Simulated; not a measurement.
The relaxed structure here is a generated cell of ZnSiP2: the first start was made by placing the elements on the sites of a structure type, and the end was not matched to a known phase here, so it may be hypothetical.

A relaxed structure of ZnSiP2. Method: PBE (plane waves to 420 eV, PAW, scalar-relativistic).

```cif
data_P4Si2Zn2
_chemical_formula_sum 'Zn2 P4 Si2'
_space_group_name_H-M_alt 'P 1'
_space_group_IT_number 1
_cell_length_a 3.46751
_cell_length_b 3.46751
_cell_length_c 12.35747
_cell_angle_alpha 90.000
_cell_angle_beta 90.000
_cell_angle_gamma 120.000
loop_
_space_group_symop_operation_xyz
  'x, y, z'
loop_
_atom_site_label
_atom_site_type_symbol
_atom_site_fract_x
_atom_site_fract_y
_atom_site_fract_z
_atom_site_occupancy
Zn1 Zn 0.33333 0.66667 0.75000 1
Zn2 Zn 0.66667 0.33333 0.25000 1
P1 P 0.33333 0.66667 0.11119 1
P2 P 0.66667 0.33333 0.61119 1
P3 P 0.66667 0.33333 0.88881 1
P4 P 0.33333 0.66667 0.38881 1
Si1 Si 0.00000 0.00000 0.00000 1
Si2 Si 0.00000 0.00000 0.50000 1
```

Q: Determine the symmetry and give the standard cell with its independent sites.

A: Space group P6₃/mmc (No. 194); a = 3.468 Å, b = 3.468 Å, c = 12.357 Å, α = 90.00°, β = 90.00°, γ = 120.00°

```tsv
atom	site	symmetry	x	y	z
Zn	2d	-6m2	0.6667	0.3333	0.2500
P	4f	3m.	0.3333	0.6667	0.1112
Si	2a	-3m.	0.0000	0.0000	0.0000
```

Q: Give the shortest distances between elements (the closest pairs, up to five, under 3.6 Å).

A: P–Si 2.43 Å; P–Zn 2.64 Å; P–P 3.40 Å; Zn–Zn 3.47 Å; Si–Si 3.47 Å.

```json
{
  "volume_per_atom": "16.08 Å³",
  "density": "4.01 g/cm³",
  "band_gap": "no gap (metallic)",
  "Density of states at the Fermi level": "about 0.56 states/eV/atom (0.05 eV Fermi–Dirac broadening, 15×15×4 k-mesh)"
}
```

The run was done without spin polarisation, so magnetic order was not tested.

The run could not lose the symmetry of its start, so the end can be a saddle point.
